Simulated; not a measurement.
The relaxed structure here is a generated cell of GaCo: the first start was made by placing the elements on the sites of a structure type, and the end was not matched to a known phase here, so it may be hypothetical.

One starting cell of GaCo (a generated cell, GaCo placed in the AFLOW prototype AB_tI8_141_a_b ("40", as in NbP)) was relaxed twice with the program (plane waves, PAW, scalar-relativistic): with PBEsol at 420 eV and with PBE at 420 eV. The PBEsol result:

```yaml
crystal:
  lattice:
    - [-1.73495, 1.73495, 3.95029]
    - [1.73495, -1.73495, 3.95029]
    - [1.73495, 1.73495, -3.95029]
  atoms:
    - { symbol: Co, position: [0.75000, 0.25000, 0.50000] }
    - { symbol: Co, position: [0.00000, 0.00000, 0.00000] }
    - { symbol: Ga, position: [0.50000, 0.50000, 0.00000] }
    - { symbol: Ga, position: [0.25000, 0.75000, 0.50000] }
```

```
quantity                                 PBEsol            PBE
--------------------------------  -------------  -------------
space group                             I4₁/amd        I4₁/amd
volume (Å³/atom)                          11.89          12.47
a (Å)                                     3.470          3.523
c (Å)                                     7.901          8.040
gap (eV, no spin-orbit coupling)           0.00           0.00
spin order                        ferromagnetic  ferromagnetic
net moment (μB/atom)                       0.40           0.43
```

Both levels end in the same structure; PBE's volume is 4.9 % larger. Neither column is exact.

Spin states reached: ferromagnetic; spin orders were not searched systematically.

The run could not lose the symmetry of its start: the end is stationary, and may be a saddle point rather than a minimum.

All atoms sit on sites fixed by symmetry, so only the cell could relax.

The program is an electronic-structure code.
